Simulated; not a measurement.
MoPd (rock salt, Fm-3m), DFT-PBEsol with PAW potentials, all energies at zero smearing, with the estimated change up to a 700 eV cutoff added, with one set of potentials and settings (totals compare only within such a set). Cell of 2 atoms (1 Pd, 1 Mo): -11801.923 eV.

```csv
element,reference phase,E (eV/atom)
Pd,"Fm-3m, 1 atoms in the cell",-6906.7071
Mo,"Im-3m, 1 atoms in the cell",-4897.5018
```

Formation energy per atom, worked out: (-11801.923 − 1×(-6906.7071) − 1×(-4897.5018))/2 = 1.143 eV/atom (110 kJ per mol of atoms), at 0 K, without zero-point energy or fitted corrections.

The start of the workflow was typed in or built on a structure type; neither database checked (COD, Materials Project) lists it. Whether it is the stable phase at ambient conditions was not checked. The PBEsol relaxation kept the symmetry of its start. At this level the phase is mechanically unstable. No spin polarisation was allowed. Its formation energy is positive at this level, so the cell may be metastable or incomplete. The references are the lowest solids computed at this level, not always the standard phases.

Potentials: the earlier of the program's two PAW sets. The files were generated under PBE; for other functionals the program regenerates the frozen cores, and for LDA and PBEsol the local potential too.
